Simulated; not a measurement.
PaPtSi in the BaPtSb-type structure

Method: PBEsol, scalar-relativistic; collinear spin; PAW, 420 eV, Γ-centred 8×8×8 mesh, 0.05 eV Gaussian smearing. The datasets are the program's generated set soft_2.

```cif
data_structure
_symmetry_space_group_name_H-M 'P-6m2'
_symmetry_Int_Tables_number 187
_cell_length_a 4.2018
_cell_length_b 4.2018
_cell_length_c 3.7194
_cell_angle_alpha 90.000
_cell_angle_beta 90.000
_cell_angle_gamma 120.000
_cell_volume 56.87
loop_
_atom_site_label
_atom_site_type_symbol
_atom_site_symmetry_multiplicity
_atom_site_Wyckoff_symbol
_atom_site_fract_x
_atom_site_fract_y
_atom_site_fract_z
_atom_site_occupancy
Pa1 Pa 1 a 0.00000 0.00000 0.00000 1
Pt1 Pt 1 f 0.66667 0.33333 0.50000 1
Si1 Si 1 d 0.33333 0.66667 0.50000 1
```

The start was a prototype's sites filled with these elements, not a measured cell.

Magnetic state: non-magnetic, site spin moments none.

The cell above was scaled in volume, and shape and atoms were relaxed at each volume within its symmetry. Energies are counted from the cell above.

The cell is relaxed to zero pressure at this level.

```csv
V (Å³/atom),ΔE (meV/atom),P (GPa)
18.20,15.3,6.8
18.58,3.6,3.2
18.96,0.0,0.0
19.34,3.6,-3.0
19.71,14.0,-5.8
```

Q: What do the points give for the equilibrium volume, the bulk modulus and its pressure derivative (third-order Birch–Murnaghan)?

A: V0 = 18.95 Å³/atom, B0 = 155 GPa, B0′ isn't fixed: the energies give 3.1, and a fit of the pressures differs by over 0.35.

B0·V0 = 154.6 GPa × 18.95 Å³ = 18.28 eV/atom sets the scale: near the minimum ΔE ≈ ½ B0 V0 x², with x = V/V0 − 1, and a pressure of 1.5 GPa squeezes the volume by about 1 %. At the ends of the curve: x = −4.0 % predicts 14.5 meV/atom and the run gives 15.3; x = +4.0 % predicts 14.8 meV/atom and the run gives 14.0. The lopsidedness is anharmonic: atoms resist being pushed together more than being pulled apart.

For elements this heavy, spin–orbit coupling would shift levels and gaps; it isn't included here. The starting moments died out; a magnetic state reached from other starts isn't excluded. The run is a metal.

Run times: 5 of the runs behind this (inputs of 3 atoms) needed 16 to 23 s of wall time each (median 20 s), on 4 threads (processor not recorded). Launch command: `dft run input.yaml --threads 4 --pin off --max-ram 4096MiB --backend cpu --events-out ev --progress --plain --runs-dir out`. The program was a development build.
